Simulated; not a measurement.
CuCl (zinc blende, F-43m) at seven volumes, DFT-PBEsol with PAW potentials, scaled uniformly. One row is withheld.

```csv
V (Å³/atom),P (GPa),gap on the k-mesh (eV)
16.839,?,?
17.394,4.55,0.69
17.949,2.07,0.62
18.504,0.00,0.55
19.059,-1.72,0.50
19.614,-3.15,0.44
20.169,-4.33,0.39
```

**Question.** Fit the shown pressures and predict the withheld one.

**Answer.** P = (3/2)B₀(x^(7/2) − x^(5/2))[1 + (3/4)(B′ − 4)(x − 1)] with x = (V₀/V)^(2/3). Least squares on the six rows gives V₀ = 18.504 Å³/atom, B₀ = 62.7 GPa, B′ = 5.15. At V = 16.839, x = 1.0649 and P = 7.54 GPa. The run itself gave 7.54 GPa.

**Question.** Do the same for the gap.

**Answer.** A parabola in y = ln(V/V₀) gives E_g = 0.55 + (-2.1)y + (2)y² eV; at y = -0.0943 that is 0.77 eV. The run gave 0.77 eV.

The PBEsol relaxation kept the symmetry of its start. The run is not spin-polarised.

Potentials: the later of the program's two PAW sets.
